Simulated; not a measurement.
Input and command of a calculation (plane waves; scalar-relativistic PAW potentials unless the input names others):

```yaml
crystal:
  lattice:
    - [6.3457077957, 0.0, -0.0635743692]
    - [0.0, 6.2933999293, 0.0]
    - [-2.1499210065, 0.0, 4.7926664779]
  atoms:
    - { symbol: Cu, position: [0.9572617817, 0.3904846707, 0.2113865516] }
    - { symbol: Cu, position: [0.0427382183, 0.8904846707, 0.2886134484] }
    - { symbol: Cu, position: [0.0427382183, 0.6095153293, 0.7886134484] }
    - { symbol: Cu, position: [0.9572617817, 0.1095153293, 0.7113865516] }
    - { symbol: Cl, position: [0.7001491974, 0.0793184317, 0.8660481894] }
    - { symbol: Cl, position: [0.2998508026, 0.5793184317, 0.6339518106] }
    - { symbol: Cl, position: [0.2998508026, 0.9206815683, 0.1339518106] }
    - { symbol: Cl, position: [0.7001491974, 0.4206815683, 0.3660481894] }
    - { symbol: O, position: [0.1020145384, 0.156237614, 0.4535371765] }
    - { symbol: O, position: [0.8979854616, 0.656237614, 0.0464628235] }
    - { symbol: O, position: [0.8979854616, 0.843762386, 0.5464628235] }
    - { symbol: O, position: [0.1020145384, 0.343762386, 0.9535371765] }
basis:
  ecutwfc: 420
kpoints:
  mp_grid: { grid: [6, 6, 8], kspacing: 0.3 }
hamiltonian:
  xc: pbe
  dispersion: d3bj
scf:
  occupations: { method: gaussian, width: 0.05 }
  max_iter: 60
output:
  forces: true
  eigenvalues: true
  stress: true
```

```bash
dft run input.yaml --threads 2 --pin off --max-ram 3584MiB --backend cpu --events-out ev --progress --plain --runs-dir out
```

What will the program do with this input?

The program refuses it, because of a mesh typed together with a spacing (kpoints.mp_grid.kspacing: not typed → 0.3). Without that key it is accepted.

Abridged log:
```
Error: invalid value for `kpoints.mp_grid.kspacing`: mutually exclusive with `grid` — set one or the other
```